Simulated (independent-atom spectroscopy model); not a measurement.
# X-ray reflectivity of W / CaF₂ / CuO / SrTiO₃

Calculated: specular X-ray reflectivity by Parratt recursion with Névot-Croce roughness and Henke factors; no beam divergence or background; θ is the grazing angle of incidence, not 2θ. Photon energy 6930.3 eV; layers from the top.

```
 layer  density (g/cm³)  thickness (nm)  roughness of its top (nm)
     W             18.5            13.9                       0.21
  CaF₂             2.82            4.79                       0.73
   CuO             6.09            55.8                        0.3
SrTiO₃             5.12       substrate                       0.24
```

```
θ (°)  log₁₀ R
 0.07    -0.01
 0.09    -0.01
 0.11    -0.02
 0.13    -0.02
 0.15    -0.02
 0.17    -0.03
 0.19    -0.03
 0.21    -0.03
 0.23    -0.04
 0.25    -0.04
 0.27    -0.04
 0.29    -0.05
 0.31    -0.05
 0.33    -0.06
 0.35    -0.06
 0.37    -0.07
 0.39    -0.07
 0.41    -0.08
 0.43    -0.08
 0.45    -0.09
 0.47    -0.10
 0.49    -0.11
 0.51    -0.12
 0.53    -0.14
 0.55    -0.16
 0.57    -0.18
 0.59    -0.21
 0.61    -0.26
 0.63    -0.32
 0.65    -0.42
 0.67    -0.57
 0.69    -0.79
 0.71    -1.10
 0.73    -1.28
 0.75    -1.25
 0.77    -1.13
 0.79    -1.05
 0.81    -1.05
 0.83    -1.09
 0.85    -1.15
 0.87    -1.30
 0.89    -1.46
 0.91    -1.63
 0.93    -1.88
 0.95    -2.03
 0.97    -2.05
 0.99    -2.07
 1.01    -1.95
 1.03    -1.87
 1.05    -1.86
```

The reflectivity stays below one half from 0.63° on. Away from its ends the grid shows 2 minima deeper than 0.02 in log₁₀ R, and log₁₀ R is -1.9 at 1.05°. Above the critical angle this step would barely resolve the fastest fringes.
